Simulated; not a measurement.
Given:

Na$_{6}$MgCl$_{8}$:
```xyz
15
Lattice="0.0000 5.5760 5.5760 5.5760 0.0000 5.5760 5.5760 5.5760 0.0000" Properties=species:S:1:pos:R:3 pbc="T T T"
Na     0.0000     2.7880     2.7880
Na     2.7880     5.5760     2.7880
Na     5.5760     2.7880     2.7880
Na     2.7880     0.0000     2.7880
Na     2.7880     2.7880     5.5760
Na     2.7880     2.7880     0.0000
Mg     0.0000     0.0000     0.0000
Cl     2.7880     2.7880     2.7880
Cl     8.3640     8.3640     8.3640
Cl     2.5311     5.5760     5.5760
Cl     8.6209     5.5760     5.5760
Cl     5.5760     2.5311     5.5760
Cl     5.5760     8.6209     5.5760
Cl     5.5760     5.5760     2.5311
Cl     5.5760     5.5760     8.6209
```

This is the r²SCAN-relaxed structure.

Task: All from plane-wave PAW r²SCAN, unless another level is named. Give the Bader charges.

Result: Na +0.88, Mg +1.74, Cl -0.88 e.

Space group Fm-3m. The workflow started from a Materials Project entry (that database holds measured and hypothetical structures alike); the Crystallography Open Database copy checked does not list it. Its standing as an ambient phase is unchecked. The r²SCAN relaxation kept the symmetry of its start; whether a distortion lowers the energy is not shown.

Potentials: the later of the program's two PAW sets.
